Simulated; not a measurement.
This cell of MgSe (rock salt) is off equilibrium:

```xyz
2
Lattice="0.0000 2.7366 2.7366 2.7366 0.0000 2.7366 2.7366 2.7366 0.0000" Properties=species:S:1:pos:R:3 pbc="T T T"
Se     0.0000     0.0000     0.0000
Mg     2.9566     2.7366     2.7366
```

The numbers are results of r2SCAN (plane waves to 500 eV, PAW, scalar-relativistic), not measurements. k mesh 8×8×8 (Γ-centred), Fermi-Dirac smearing 0.05 eV. Energies are smeared free energies. Stress and pressure are positive under compression. MgSe was relaxed with its symmetry unable to fall. The PAW data are the program's earlier set.

Predict the force on every atom, in eV/Å.


```csv
atom,Fx,Fy,Fz
Se1,0.653,0.000,0.000
Mg2,-0.653,0.000,0.000
```

What is the stress tensor (GPa)?


```
    4.5      0.0      0.0
    0.0     -0.3      0.0
    0.0      0.0     -0.3
```
The pressure, a third of the trace, is 1.3 GPa.

In it atom 2 sits (0.220, 0.000, 0.000) Å away from its relaxed site. What is its energy relative to the relaxed cell?

64 meV/cell.

(A displaced cell: forces are minus the slopes of the energy, force constants its curvatures, and phonons follow from these.)
